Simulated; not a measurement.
AlN (rock salt, space group No. 225), a = 4.071 Å, b = 4.071 Å, c = 4.071 Å, α = 90.00°, β = 90.00°, γ = 90.00°; the cell used has 2 atoms.

Relaxed with PBE. DFT-PBE with PAW potentials gives a gap of 4.44 eV.

Task: What gap does HSE06 give on the same cell (PAW)?

Result: 5.83 eV, 1.39 eV more. The hybrid was solved on a coarser mesh and at special points; its gap is the smallest among all of these.

```tsv
k	v1 PBE	c1 PBE	v1 HSE06	c1 HSE06
Γ	0.00	5.38	(withheld)	(withheld)
X	-2.74	4.44	-2.99	5.83
L	-1.05	6.02	(withheld)	(withheld)
W	-3.85	7.90	(withheld)	(withheld)
K	-2.25	5.74	(withheld)	(withheld)
```

Task: Top valence (v1) and lowest conduction level (c1) in eV from each method's valence maximum (which need not be a listed point): supply the withheld HSE06 values.

Result: 
- W, v1 HSE06: -4.12
- W, c1 HSE06: 9.52
- L, v1 HSE06: -1.15
- L, c1 HSE06: 7.40
- K, v1 HSE06: -2.45
- K, c1 HSE06: 7.14
- Γ, v1 HSE06: 0.00
- Γ, c1 HSE06: 6.89

Cost on shared cores: the PBE run (SCF on a 12×12×12 mesh, then bands and DOS) roughly 4 core-seconds, the HSE06 run (SCF on 9×9×9, then a few points) roughly 50 core-seconds; the tasks are unlike.

Space group Fm-3m (rock salt). This is a known high-pressure phase of the composition, computed here at zero pressure and temperature. The PBE relaxation kept the symmetry of its start; phonons on a q-mesh show no instability.

Potentials: the later of the program's two PAW sets.
